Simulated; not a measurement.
CsCl (rock salt, space group No. 225) at seven volumes, plane-wave PAW PBE, scaled uniformly. One row is withheld.

```csv
V (Å³/atom),P (GPa),gap on the k-mesh (eV)
40.317,1.47,5.09
41.646,0.89,5.01
42.975,0.40,4.93
44.304,0.00,4.84
45.634,?,?
46.963,-0.61,4.68
48.292,-0.85,4.60
```

Task: Fit the shown pressures and predict the withheld one.

Result: P = (3/2)B₀(x^(7/2) − x^(5/2))[1 + (3/4)(B′ − 4)(x − 1)] with x = (V₀/V)^(2/3). Least squares on the six rows gives V₀ = 44.305 Å³/atom, B₀ = 12.2 GPa, B′ = 5.11. At V = 45.634, x = 0.9805 and P = -0.33 GPa. The run itself gave -0.33 GPa.

Task: Do the same for the gap.

Result: A parabola in y = ln(V/V₀) gives E_g = 4.84 + (-2.7)y + (-1)y² eV; at y = 0.0296 that is 4.76 eV. The run gave 4.76 eV.

Space group Fm-3m (rock salt). The first step of the workflow began from a Materials Project structure, measured or hypothetical; the Crystallography Open Database files this formula in space group No. 225, but the cells were not matched. It is not the phase usual at ambient conditions (space group No. 221). The PBE relaxation kept the symmetry of its start; whether a distortion lowers the energy is not shown. Spin–orbit coupling is left out wherever it is not named.

Potentials: the later of the program's two PAW sets.
